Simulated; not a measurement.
## AcP (WC-type structure)

Computed with an electronic-structure code (plane waves, PAW, 600 eV cutoff): PBE, scalar-relativistic, no spin polarisation, 10×10×10 k-mesh, Gaussian smearing of 0.05 eV; PAW files: the program's generated set soft_2.

```
CELL_PARAMETERS angstrom
4.27956 0.00000 0.00000
-2.13978 3.70621 0.00000
0.00000 0.00000 3.91164
ATOMIC_POSITIONS crystal
Ac 0.00000 0.00000 0.00000
P 0.66667 0.33333 0.50000
```

This is a trial structure made by placing the elements on a prototype's sites, so it needn't be the stable form.

The cell is relaxed to zero pressure at this level.

The cell has space group P-6m2 (read at 0.01 Å). In it the stress is -0.01, -0.01, 0.01, 0.00, 0.00, 0.00 GPa and the largest force component 0.000 eV/Å. Each change below starts from this cell, without further relaxation. Stress is in GPa, positive in compression, in the order xx, yy, zz, yz, xz, xy; energies are counted from the cell above and are free energies with the smearing's entropy, which match forces and stress in a metal.

Task: What happens when atom 2 (P) is moved by 0.20 Å along x?

Result: The energy changes by 59.2 meV per cell, and the force on it along the shift is -0.607 eV/Å (−F/u = 3.03 eV/Å²). Stress: 0.20, 0.40, 1.04, 0.00, 0.00, -1.15.
```
atom  Fx (eV/Å)      Fy     Fz
 Ac1      0.607  -0.101  0.000
  P2     -0.607   0.101  0.000
```
In a harmonic crystal the energy would rise by −½F·u = ½ × 3.03 × 0.20² eV = 60.7 meV, which matches.

Task: What happens when atom 2 (P) is moved by 0.05 Å along x?

Result: The energy changes by 3.6 meV per cell, and the force on it along the shift is -0.143 eV/Å (−F/u = 2.86 eV/Å²). Stress: 0.00, 0.02, 0.08, 0.00, 0.00, -0.28.
```tsv
atom	Fx (eV/Å)	Fy	Fz
Ac1	0.143	-0.006	0.000
P2	-0.143	0.006	0.000
```
In a harmonic crystal the energy would rise by −½F·u = ½ × 2.86 × 0.05² eV = 3.6 meV, which matches.

Task: A single strain component, atoms carried along, gave the stress 0.02, 0.02, 0.03, 0.20, 0.00, 0.00. Which component, and about how large?

Result: An engineering strain of -2 % in yz; the energy changes by 0.8 meV per cell.

Task: What stress follows from an engineering strain of 3 % in xy, atoms carried along?

Result: -0.01, 0.05, 0.03, 0.00, 0.00, -0.81 GPa; the energy changes by 4.7 meV per cell.
```
atom  Fx (eV/Å)      Fy     Fz
 Ac1      0.064  -0.004  0.000
  P2     -0.064   0.004  0.000
```
The change of the stress over the strain gives a clamped-atom stiffness of about 27 GPa for this component.
In a harmonic crystal the energy would rise by V(½Cε² − σ₀ε), with σ₀ the stress of the unstrained cell, = 4.7 meV, which matches.

Task: All atoms and the cell are disturbed at random:
```xyz
2
Lattice="4.2922 0.0095 0.0666 -2.1379 3.7517 0.0100 0.0608 0.0457 3.8880" Properties=species:S:1:pos:R:3 pbc="T T T"
Ac   -0.1103    0.0102    0.0389
P     2.2895    1.2695    1.9528
```
Give the energy change, the stress and the forces.

Result: 91.6 meV per cell; stress -0.05, -0.57, 2.03, 0.42, -0.65, -1.50 GPa.
```tsv
atom	Fx (eV/Å)	Fy	Fz
Ac1	0.728	-0.220	-0.217
P2	-0.729	0.220	0.217
```

Task: All atoms and the cell are disturbed at random:
```
CELL_PARAMETERS angstrom
4.32711 0.03073 -0.00756
-2.13694 3.67823 -0.01697
-0.00691 -0.02190 3.85612
ATOMIC_POSITIONS crystal
Ac 0.95651 0.01814 0.96202
P 0.71016 0.31520 0.53798
```
Give the energy change, the stress and the forces.

Result: 680.7 meV per cell; stress 6.00, 3.80, 10.09, -3.60, 6.33, -5.43 GPa.
```tsv
atom	Fx (eV/Å)	Fy	Fz
Ac1	2.505	-1.279	1.590
P2	-2.505	1.279	-1.590
```

For elements this heavy, spin–orbit coupling would shift levels and gaps; it isn't included here.

Cost: 7 timed runs behind this (PBE single point; inputs of 2 atoms) took 55 s to 1.7 min of wall time each (median 58 s), on 2 threads (processor not recorded). The program was a development build.
